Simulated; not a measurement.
# Calculated 33S NMR of the central transition for SrLi₂SnS₄

Cell: a measured structure from the Crystallography Open Database (COD) whose atoms were relaxed with PBE, the cell held.

```cif
data_SrLi2SnS4
_symmetry_space_group_name_H-M 'I-42m'
_symmetry_Int_Tables_number 121
_cell_length_a 6.6590
_cell_length_b 6.6590
_cell_length_c 7.9180
_cell_angle_alpha 90.000
_cell_angle_beta 90.000
_cell_angle_gamma 90.000
loop_
_atom_site_label
_atom_site_type_symbol
_atom_site_symmetry_multiplicity
_atom_site_Wyckoff_symbol
_atom_site_fract_x
_atom_site_fract_y
_atom_site_fract_z
Li Li 4 d 0.5000 0.0000 0.2500
Sr Sr 2 b 0.0000 0.0000 0.5000
Sn Sn 2 a 0.0000 0.0000 0.0000
S S 8 i 0.2094 0.2094 0.8255
```

One atom of each set is listed; the run and its k-mesh use a cell of 8 atoms with edges of 6.15, 6.15, 6.15 Å.

The numbers come from a DFT calculation (r2SCAN, plane waves and PAW, scalar-relativistic, 500 eV cutoff, Γ-centred 6×6×6 k-points, Fermi–Dirac smearing 0.02 eV).

33S has I = 3/2 and Q = -69.40 mb (Pyykkö 2018); at 21.1 T its Larmor frequency is ν₀ = 69.0 MHz. Only the quadrupole interaction is simulated: positions count from each site's isotropic chemical shift, and shift anisotropy, dipolar and J coupling are left out.

Problem. Simulate the second-order pattern (static powder, Gaussian broadening 50 kHz) of site S (1 Sn at 2.41 Å, 2 Li at 2.46 Å; also 2 Sr at 3.07–3.25 Å).

Solution. The calculation gives C_Q = -22.5 MHz and η = 0.11, so ν_Q = 11.3 MHz and the centre of gravity lies at -2668 ppm (-184 kHz).

(offset (kHz), height): (-736.5, 1), (-685.9, 24), (-635.3, 66), (-584.6, 88), (-534.0, 100), (-483.4, 73), (-432.8, 60), (-382.1, 54), (-331.5, 49), (-280.9, 47), (-230.3, 45), (-179.6, 44), (-129.0, 43), (-78.4, 43), (-27.8, 42), (22.9, 35), (73.5, 35), (124.1, 38), (174.7, 43), (225.4, 51), (276.0, 72), (326.6, 91), (377.2, 30), (427.8, 1)

At S V_zz points along its one bond to Sn (within 1°).

With ν_Q/ν₀ up to 0.16, terms beyond second order are no longer negligible.

The largest force is 0.3 eV/Å, so the atoms aren't at the calculated equilibrium and relaxing them would move these values. Without spin–orbit coupling (the program notes it for Sn) the gradients can shift by some per cent, and by up to a factor of two, as the program warns.

Cost: the run behind this (8 atoms in its input) took 53 s on one thread of Arm Neoverse V1. Launch command: `dft run input.yaml --threads 1 --pin off --max-ram 3072MiB --backend cpu --events-out ev --progress --plain --runs-dir out`. The host was shared, and the program was a development build.
